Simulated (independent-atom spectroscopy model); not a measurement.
Calculated: specular X-ray reflectivity by Parratt recursion with Névot-Croce roughness and Henke factors; no beam divergence or background; θ is the grazing angle of incidence, not 2θ. Photon energy 6930.3 eV (λ = 1.7890 Å).

Task: A film of In₂O₃ lies on Al₂O₃ (density 3.95 g/cm³, roughness 0.37 nm). What thickness, density and surface roughness give this curve?

```csv
θ (°),log₁₀ R
0.1,-0.02
0.15,-0.04
0.2,-0.05
0.25,-0.08
0.3,-0.11
0.35,-0.26
0.4,-0.46
0.45,-0.74
0.5,-1.12
0.55,-1.59
0.6,-2.02
0.65,-2.13
0.7,-2.08
0.75,-2.08
0.8,-2.17
0.85,-2.35
0.9,-2.61
0.95,-2.93
1,-3.18
1.05,-3.18
1.1,-3.08
1.15,-3.03
1.2,-3.05
1.25,-3.16
1.3,-3.35
1.35,-3.62
1.4,-3.91
1.45,-4.04
1.5,-3.93
1.55,-3.81
1.6,-3.76
1.65,-3.79
1.7,-3.91
1.75,-4.11
1.8,-4.39
1.85,-4.69
1.9,-4.75
1.95,-4.59
2,-4.45
2.05,-4.40
2.1,-4.44
2.15,-4.56
2.2,-4.77
2.25,-5.08
2.3,-5.41
2.35,-5.43
2.4,-5.22
2.45,-5.07
2.5,-5.01
2.55,-5.05
2.6,-5.17
2.65,-5.40
2.7,-5.75
2.75,-6.15
2.8,-6.13
2.85,-5.85
2.9,-5.67
2.95,-5.61
3,-5.65
3.05,-5.78
```

Result: The curve was made with thickness 11.3 nm, density 6.23 g/cm³ and roughness 0.47 nm. In a fit the fringe spacing fixes the thickness, the fringe contrast, and the critical angle where the film's is the higher one, the density, and the decay at high angle the roughness. Three successive clear minima on this grid, from 1.9° to 2.75°, give λ/(2Δsin θ) ≈ 12 nm without a refraction correction.
